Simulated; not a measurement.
SnSb (rock salt, Fm-3m) at seven volumes, DFT-PBE with PAW potentials, scaled uniformly. One row is withheld.

```
V (Å³/atom)  P (GPa)
-----------  -------
26.947          6.15
27.835          3.75
28.723             ?
29.612          0.05
30.500         -1.36
31.388         -2.55
32.277         -3.55
```

Q: Fit the shown pressures and predict the withheld one.

A: P = (3/2)B₀(x^(7/2) − x^(5/2))[1 + (3/4)(B′ − 4)(x − 1)] with x = (V₀/V)^(2/3). Least squares on the six rows gives V₀ = 29.642 Å³/atom, B₀ = 51.2 GPa, B′ = 4.84. At V = 28.723, x = 1.0212 and P = 1.74 GPa. The run itself gave 1.74 GPa.

The workflow started from an entry of the Crystallography Open Database (COD), which files this formula under 2 space groups. Whether it is the stable phase at ambient conditions was not checked. The cell was relaxed with PBE under the symmetry of its start; its stability against distortions is not shown here. Scalar-relativistic: spin–orbit coupling is off unless named, which matters more the heavier the elements.

Potentials: the later of the program's two PAW sets.
